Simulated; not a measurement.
## Calculated quadrupolar parameters for GePt at a changed volume

The cell is an entry of the Crystallography Open Database (COD), relaxed with PBE at fixed cell and then changed (volume scaled by 1.06, ions relaxed).

```
CELL_PARAMETERS angstrom
5.84442 0.00000 0.00000
0.00000 3.77359 0.00000
0.00000 0.00000 6.20740
ATOMIC_POSITIONS crystal
Ge 0.81300 0.75000 0.58845
Ge 0.18700 0.25000 0.41155
Ge 0.68700 0.25000 0.08845
Ge 0.31300 0.75000 0.91155
Pt 0.00430 0.75000 0.19323
Pt 0.99570 0.25000 0.80677
Pt 0.49570 0.25000 0.69323
Pt 0.50430 0.75000 0.30677
```

Atom numbers follow the list; atoms alike are taken as one site, whose name carries the number of the first.

All values are calculated (DFT, PBE, plane waves and PAW, scalar-relativistic, 420 eV cutoff, Γ-centred 8×13×8 k-points, Fermi–Dirac smearing 0.05 eV), not measured.

V_zz is the principal component of the electric field gradient with the largest magnitude, η = (V_xx − V_yy)/V_zz and C_Q = eQV_zz/h. Directions are in the Cartesian axes of the cell vectors above, for the atom listed; none is given where the gradient is under 0.02 or η is above 0.95.

Task: Give the quadrupolar parameters of the distinct sites.

Result: 

```
site  first atom                                               first shell  V_zz (10²¹ V/m²)     η  direction of V_zz (x, y, z)
  Ge           1  6 Pt at 2.51–2.72 Å, 2 Ge at 3.09 Å; also 2 Ge at 3.54 Å             -7.20  0.98                            –
  Pt           5                  6 Ge at 2.51–2.72 Å, 4 Pt at 3.01–3.05 Å              4.80  0.15               0.00 1.00 0.00
```

With no gap above 0.1 eV, as in a metal, the gradients can converge slowly in k. Spin–orbit coupling is left out, which by the program's warning shifts gradients at and beside heavy atoms such as Pt by some per cent, and by up to a factor of two. Where η is near 1 the sign of V_zz means little.

The relaxation (4 steps) took 3.1 min of wall time (3 min of CPU time) and 1.6 GiB at its peak, on 1 thread of Intel Xeon 6975P-C (Granite Rapids) (x86_64; 16 cores open to the job, memory cap 3.0 GiB, no GPU), a shared host with a load of 0.6 a core.
